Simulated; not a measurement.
An input:

Input:
```yaml
crystal:
  lattice:
    - [0.0, 4.2078275437, 4.4057798745]
    - [2.5077171503, 0.0, 4.4057798745]
    - [2.5077171503, 4.2078275437, 0.0]
  atoms:
    - { symbol: Ga, position: [0.0834390726, 0.4165609274, 0.0834390726] }
    - { symbol: Ga, position: [0.4165609274, 0.0834390726, 0.4165609274] }
    - { symbol: Ga, position: [0.1665609274, 0.8334390726, 0.1665609274] }
    - { symbol: Ga, position: [0.8334390726, 0.1665609274, 0.8334390726] }
    - { symbol: W, position: [0.75, 0.75, 0.75] }
    - { symbol: W, position: [0.5, 0.5, 0.5] }
kpoints:
  mp_grid: { grid: [11, 11, 11] }
basis: { xc_grid: 2 }
hamiltonian:
  xc: pbe
  pseudopotentials: { kind: paw }
scf:
  occupations: { method: gaussian, width: 0.1 }
relax:
  f_tol: 0.01
  max_steps: 60
  cell: { stress_tol: 0.015 }
output: { eigenvalues: true }
```

**Question.** How many symmetry operations and irreducible k-points will the run report?

**Answer.** 8 operations, 216 of 1331 k-points.

**Question.** With a cutoff of 420 eV, how many plane waves at Γ?

**Answer.** 1837.

It took very roughly 5 core-minutes on shared server cores.

Space group Fddd. The start of the workflow was typed in or built on a structure type; neither database checked (COD, Materials Project) lists it. Its standing as an ambient phase is unchecked. The cell was relaxed with PBE under the symmetry of its start; its stability against distortions is not shown here. No spin polarisation was allowed. Spin–orbit coupling is left out wherever it is not named.

Potentials: the later of the program's two PAW sets.

The program is a plane-wave DFT code.
